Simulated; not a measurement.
An ordered 4-atom cell of KNaF2 on the rocksalt lattice (R-3m) (r2SCAN geometry), in the program:

Space group R-3m:H (No. 166). a = 3.478 Å, b = 3.478 Å, c = 17.447 Å, α = 90.00°, β = 90.00°, γ = 120.00°
```csv
atom,site,symmetry,x,y,z
Na,3a,-3m,0.0000,0.0000,0.0000
K,3b,-3m,0.3333,0.6667,0.1667
F,6c,3m,0.0000,0.0000,0.2611
```

G0W0@PBE with 229 empty bands, a screening cutoff of 140 eV and a 4×4×4 mesh (PAW, contour deformation) gives 9.911 eV over the mesh points, from a PBE gap of 6.252 eV; it sums over 245 bands with 221 plane waves in the screening and a wave cutoff of 420 eV. The G0W0 figures hold for the stated bands, cutoff and mesh and aren't extrapolated. No spin polarisation. The prototype was imposed, so other structures may be more stable.

(1) Another run gave a Kohn-Sham gap of 6.252 eV and a G0W0 gap of 10.047 eV, summing over 437 bands with 409 plane waves in the screening and a wave cutoff of 420 eV. What was changed?

(2) Estimate the gap with potentials of the kind norm-conserving, with them a wave cutoff of 1320 eV.

(3) Estimate the gap with starting point LDA.

(4) Estimate the gap with starting point HSE06.

Answers

(1) Empty bands 421, screening cutoff 210 eV. The counts of bands and plane waves show that both rose or fell; the cutoff follows only within a few eV.

(2) 9.887 eV (-0.024 eV), from a Kohn-Sham gap of 6.242 eV.

(3) 9.899 eV (-0.012 eV), from a Kohn-Sham gap of 5.891 eV.

(4) 10.863 eV (+0.952 eV), from a Kohn-Sham gap of 8.324 eV.

Cost: 5 timed runs behind this (inputs of 4 atoms) needed 2 to 7.4 min of wall time each (median 3.8 min), on 2 threads of Arm Neoverse V1. Launch command: `dft run input.yaml --threads 2 --pin off --max-ram 3686MiB --backend cpu --events-out ev --progress --plain --runs-dir out`. The hosts were shared with other jobs. The program was a development build.
